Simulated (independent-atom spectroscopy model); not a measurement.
Angle-resolved photoemission from 0.41 nm GaP on MgO

Simulated: angle-resolved photoelectron peak ratio of a uniform film on a substrate, with effective attenuation lengths from TPP-2M inelastic mean free paths (nominal band gaps) corrected for elastic scattering by the single-scattering albedo, Dirac-Hartree-Slater cross sections, magic-angle geometry in the dipole approximation. Angles are from the surface normal. Film GaP (3.92 g/cm³) on MgO (3.58 g/cm³), photon energy 5414.7 eV, peaks P 1s (film) and Mg 1s (substrate).

Attenuation lengths: 5.43 nm for the film peak in the film, 6.65 nm for the substrate peak in the film and 7.19 nm in the substrate.

The ratio is R = R∞·[1 − exp(−d/(L_f cos θ))]/exp(−d/(L_s cos θ)), with L_f and L_s the first two lengths and R∞ = 0.7627 the ratio of the bulk signals, which holds the third.

| emission angle (°) | film/substrate ratio |
| --- | --- |
| 0 | 0.0590 |
| 10 | 0.0599 |
| 20 | 0.0628 |
| 30 | 0.0683 |
| 40 | 0.0775 |
| 45 | 0.0842 |
| 50 | 0.0930 |
| 55 | 0.105 |
